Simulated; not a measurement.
A run. Input:

Input:
```yaml
crystal:
  lattice:
    - [3.1290075382, 0.0, 0.0]
    - [-1.5645037691, 2.7098000167, 0.0]
    - [0.0, 0.0, 12.6431352939]
  atoms:
    - { symbol: Ge, position: [0.6666666667, 0.3333333333, 0.25] }
    - { symbol: Ge, position: [0.3333333333, 0.6666666667, 0.75] }
    - { symbol: Mo, position: [0.6666666667, 0.3333333333, 0.9104119239] }
    - { symbol: Mo, position: [0.3333333333, 0.6666666667, 0.0895880761] }
    - { symbol: Mo, position: [0.3333333333, 0.6666666667, 0.4104119239] }
    - { symbol: Mo, position: [0.6666666667, 0.3333333333, 0.5895880761] }
    - { symbol: C, position: [0.0, 0.0, 0.0] }
    - { symbol: C, position: [0.0, 0.0, 0.5] }
kpoints:
  mp_grid: { grid: [15, 15, 4] }
basis: { xc_grid: 2 }
hamiltonian:
  xc: pbe
  pseudopotentials: { kind: paw }
scf:
  occupations: { method: gaussian, width: 0.05 }
relax:
  f_tol: 0.01
  max_steps: 60
  cell: { stress_tol: 0.015 }
output: { eigenvalues: true }
```

Output (shortened):

```
Pseudopotential: Ge, paw, valence charge 14
Pseudopotential: Mo, paw, valence charge 14
Pseudopotential: C, paw, valence charge 4
Functional definition: PBE
Crystal: 8 atoms, lattice volume = 107.201 Å³
Basis set: ecut = 420 eV, 2059 PW (Γ), exchange–correlation on 48×48×180 points (8 copies of the dense FFT grid, shifted against one another)
Bands: 56, of which v1, the nominal top of the filled ones, is band 46 counted from 1 (45 counted from 0)
Symmetry: 24 space group operations
Space group: P63/mmc (ITA 194), of the structure as read, at distance tolerance 4.8e-5 Å
k-points: 81 of 900
SCF 1 converged in 7 iterations: F = -28916.622766 eV  dr2 = 4.67e-8
relax step   1: F+E_penalty+E_count = -28916.62276632 eV  Δ(F+E_penalty+E_count) = +0.000e0 eV  max|allowed force component| = 1.404e-1 eV/Å  Δτ_max = 0.0000 Å  P = +0.078 GPa  Ω = 107.201 Å³  (7 SCF iters, dr2 threshold 1.00e-7 eV, accepted)
Crystal: 8 atoms, lattice volume = 107.703 Å³
SCF 2 converged in 6 iterations: F = -28916.623636 eV  dr2 = 8.43e-8
relax step   2: F+E_penalty+E_count = -28916.62363553 eV  Δ(F+E_penalty+E_count) = -8.692e-4 eV  max|allowed force component| = 5.412e-2 eV/Å  Δτ_max = 0.0101 Å  P = -0.374 GPa  Ω = 107.703 Å³  energy of the carried Pulay correction = -4.152e-4 eV  (6 SCF …
Crystal: 8 atoms, lattice volume = 107.398 Å³
SCF 3 converged in 6 iterations: F = -28916.624556 eV  dr2 = 5.37e-9
relax step   3: F+E_penalty+E_count = -28916.62455639 eV  Δ(F+E_penalty+E_count) = -9.209e-4 eV  max|allowed force component| = 8.352e-3 eV/Å  Δτ_max = 0.0032 Å  P = +0.089 GPa  Ω = 107.398 Å³  energy of the carried Pulay correction = -1.635e-4 eV  (6 SCF …
Crystal: 8 atoms, lattice volume = 107.436 Å³
SCF 4 converged in 6 iterations: F = -28916.624539 eV  dr2 = 2.04e-10
relax step   4: F+E_penalty+E_count = -28916.62453869 eV  Δ(F+E_penalty+E_count) = +1.770e-5 eV  max|allowed force component| = 1.207e-3 eV/Å  Δτ_max = 0.0002 Å  P = -0.009 GPa  Ω = 107.436 Å³  energy of the carried Pulay correction = -1.948e-4 eV  (6 SCF …
Crystal: 8 atoms, lattice volume = 107.436 Å³
SCF 5 converged in 9 iterations: F = -28916.624750 eV  dr2 = 1.40e-16
relax step   5: F+E_penalty+E_count = -28916.62474980 eV  Δ(F+E_penalty+E_count) = -2.111e-4 eV  max|allowed force component| = 1.229e-3 eV/Å  Δτ_max = 0.0000 Å  P = -0.007 GPa  Ω = 107.436 Å³  stress off target by 1.47e-2 GPa  SCF on the basis re-selected at …
SCF converged after 9 iterations
Stability not checked: this state was not tested for a lower state beside it, because too few of the mixer's solves of this state at the end of the SCF gave a …
Free energy (F): -28916.624750 eV
Harris-Foulkes:  -28916.624750 eV  (|F-HF|=7.28e-12)
Internal energy: -28916.619061 eV  (E = F + TS)
E sigma→0 (E₀):  -28916.621905 eV
Entropy (-TS):   -0.005689 eV (-0.711 meV/atom)
Fermi energy:    18.063305 eV
--- Per-component energies (eV) ---
  E_band       = -383.307679
  E_kinetic    = 2171.116153
  E_local      = -7523.469914  (includes V_loc(G=0)·N_el)
  E_nonlocal   = 1461.308225
  E_hartree    = 2944.693464
  E_xc         = -984.602333
  E_vxc        = -1169.208333  (∫ρ·V_xc dr)
  E_paw        = -17041.968401  (= ΣΔE_a)
  E_vpaw       = -1212.441485  (= ΣTr[D̂ρ^β])
  E_aug_tail   = 0.000747  (compensation charges beyond the density's cutoff)
  E_ewald      = -9943.697003
  E_smearing   = -0.005689  (= −TS)
  E_closure    = 0.000000  (closes the sum)
  Σ components = -28916.624750   (vs F -28916.624750, Δ=0.00e0)
--- Forces (eV/Å), atoms counted from 1 ---
  atom   1  Ge     0.00000000     0.00000000     0.00000000
  atom   2  Ge     0.00000000     0.00000000     0.00000000
  atom   3  Mo     0.00000000     0.00000000     0.00122923
  atom   4  Mo     0.00000000     0.00000000    -0.00122923
  atom   5  Mo     0.00000000     0.00000000     0.00122923
  atom   6  Mo     0.00000000     0.00000000    -0.00122923
  atom   7  C      0.00000000     0.00000000     0.00000000
  atom   8  C      0.00000000     0.00000000     0.00000000
  max |Σ_I F_I| component: 1.85e-17 eV/Å
--- Stress (GPa, compression-positive) ---
       -0.003472       0.000000       0.000000
        0.000000      -0.003472       0.000000
        0.000000       0.000000      -0.014743
  P = ⅓ Tr σ = -0.0072 GPa (-0.072 kbar)
--- Band table (eV; the first three rows and the last of 81) ---
  k-point 0: bands = ["-43.5198", "-43.5194", "-43.4236", "-43.4232", "-17.9487", "-17.9362", "-17.4385", "-17.4385", "-17.4382", "-17.4382", "-17.3836", "-17.3696", "-17.3496", "-17.3496", "-17.3493", "-17.3493", "-6.6682", "-6.6682", "-6.6682", "-6.6682", …
  k-point 1: bands = ["-43.5197", "-43.5194", "-43.4235", "-43.4233", "-17.9469", "-17.9381", "-17.4385", "-17.4385", "-17.4382", "-17.4382", "-17.3815", "-17.3716", "-17.3496", "-17.3496", "-17.3494", "-17.3494", "-6.6682", "-6.6682", "-6.6682", "-6.6682", …
  k-point 2: bands = ["-43.5196", "-43.5196", "-43.4234", "-43.4234", "-17.9426", "-17.9426", "-17.4384", "-17.4384", "-17.4384", "-17.4384", "-17.3765", "-17.3765", "-17.3495", "-17.3495", "-17.3495", "-17.3495", "-6.6682", "-6.6682", "-6.6682", "-6.6682", …
  k-point 80: bands = ["-43.4189", "-43.4189", "-43.4186", "-43.4186", "-17.8408", "-17.8408", "-17.8257", "-17.8257", "-17.8245", "-17.8245", "-17.5931", "-17.5931", "-17.4393", "-17.4393", "-17.4353", "-17.4353", "-6.6399", "-6.6399", "-6.6381", "-6.6381", …
--- Relaxed structure (4 steps of the walk, 4 accepted, 1 SCFs on fresh bases) ---
  F+E_penalty+E_count = -28916.62474980 eV   max|allowed force component| = 1.229e-3 eV/Å   (the final SCF, on the basis selected at the relaxed cell)
  cell:  # Å, volume = 107.4362 Å³
    - [3.1326612593364107, 0.0, 0.0]
    - [-1.5663306296682054, 2.712964232036683, 0.0]
    - [0.0, 2.4001741311476534e-19, 12.641343297486774]
  atoms:
    - { symbol: Ge, position: [0.6666666666666666, 0.3333333333333333, 0.24999999999999997] }
    - { symbol: Ge, position: [0.3333333333333333, 0.6666666666666666, 0.7499999999999999] }
    - { symbol: Mo, position: [0.6666666666666666, 0.3333333333333333, 0.9109384572358563] }
    - { symbol: Mo, position: [0.3333333333333333, 0.6666666666666666, 0.08906154276414356] }
    - { symbol: Mo, position: [0.3333333333333333, 0.6666666666666666, 0.4109384572358563] }
    - { symbol: Mo, position: [0.6666666666666666, 0.3333333333333333, 0.5890615427641435] }
    - { symbol: C, position: [0.0, 0.0, 0.0] }
    - { symbol: C, position: [0.0, 0.0, 0.49999999999999994] }
```

Cost: very roughly 90 core-seconds on shared cores.

Space group P6_3/mmc. The start of the workflow was typed in or built on a structure type; neither database checked (COD, Materials Project) lists it. Whether it is the stable phase at ambient conditions was not checked. Symmetry was held in the PBE relaxation; whether a distortion lowers the energy is not shown. The run is not spin-polarised. Spin–orbit coupling is left out wherever it is not named.

Potentials: the later of the program's two PAW sets.

The program is a plane-wave DFT code.
